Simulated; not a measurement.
Q: Name crystals whose computed values (r²SCAN in a plane-wave PAW code) fall in these windows: Θ_D (K) 130 to 170; HSE06 gap (eV) 1.7 to 2.2; B₀ by P(V) fit (GPa) 37 to 53.

A: 

```tsv
crystal	Θ_D (K)	HSE06 gap (eV)	B₀ by P(V) fit (GPa)
AgBr, rock salt	146	2.03	45.4
```
Others may fit too.

The cell was relaxed under the symmetry of its start. Rows with no word on spin ran without spin polarisation. Spin–orbit coupling is left out wherever it is not named.

Potentials: the later of the program's two PAW sets.
